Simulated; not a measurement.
**KSrAg₄ and its competing phases**

Level of theory: DFT PBE, scalar-relativistic, plane waves, PAW. All cells share a 420 eV cutoff and Γ-centred k meshes spaced at most about 0.3 Å⁻¹ (about 0.25 or finer for metals, 2π included). No spin polarisation.

Energies over the elements count from the elements' standard structures at the same level, with no fitted energy shifts.

Temperature and zero-point effects are left out.

The competitors are the elements and 5 reference phases of this chemical system (from databases or known types: K3Sr, Sr3Ag2, SrAg, SrAg2, SrAg5), relaxed at the same level; other known phases may be missing.

The candidate was reached from: HoCdNi4 type (F-43m).

```
K Sr Ag
1.0
     0.00000    4.21377    4.21377
     4.21377    0.00000    4.21377
     4.21377    4.21377    0.00000
K Sr Ag
1 1 4
Direct
  0.00000 0.00000 0.00000
  0.75000 0.75000 0.75000
  0.37501 0.37501 0.87498
  0.87498 0.37501 0.37501
  0.37501 0.37501 0.37501
  0.37501 0.87498 0.37501
```

Problem. Into what would it decompose?

Solution. Its formation energy is -0.105 eV/atom. The lowest competing mixture at this composition is this:

```csv
phase,space group,source,share of atoms,ΔE_f (eV/atom)
K,-,element,0.1667,-0.0013
SrAg2,Imma (No. 74),COD,0.1667,-0.313
SrAg5,P6/mmm (No. 191),Materials Project,0.6667,-0.201
```

The lowest database cell of K (-0.0013) lies slightly below the reference, hence the non-zero entry.

The mixture lies at -0.186 eV/atom, and the candidate lies 81 meV/atom above it. The candidate matches no cell in the subsets of the Crystallography Open Database and the Materials Project at hand. It is metastable at best. Checks: no imaginary mode at Γ (other wave vectors untested).
